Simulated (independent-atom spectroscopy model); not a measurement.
**CsH: electron backscattering and penetration**

Material: CsH, density 3.432 g/cm³ (from a cell in the Crystallography Open Database). Simulated by single-scattering Monte Carlo in a thick homogeneous target (6000 tracks per energy, so values carry statistical noise): Dirac partial-wave elastic cross sections of free atoms and continuous slowing down by the Joy-Luo formula, without straggling or secondary electrons. Tracks are followed down to 3 % of the beam energy or 100 eV, whichever is larger.

Beam tilt 60° from the normal.

| beam (keV) | backscatter coefficient | mean exit energy / beam energy | depth holding 99 % of tracks (nm) | median deposition depth (nm) | radius holding 90 % of exits (nm) |
| --- | --- | --- | --- | --- | --- |
| 7 | 0.57 | 0.79 | 500 | 120 | 290 |
| 30 | 0.60 | 0.82 | 4900 | 1300 | 2700 |
| 50 | 0.60 | 0.83 | 11000 | 3100 | 6300 |

Run: 2.4 s of CPU time on 1 thread of Intel(R) Xeon(R) Processor @ 2.60GHz (shared host), peak memory 0.87 GiB.
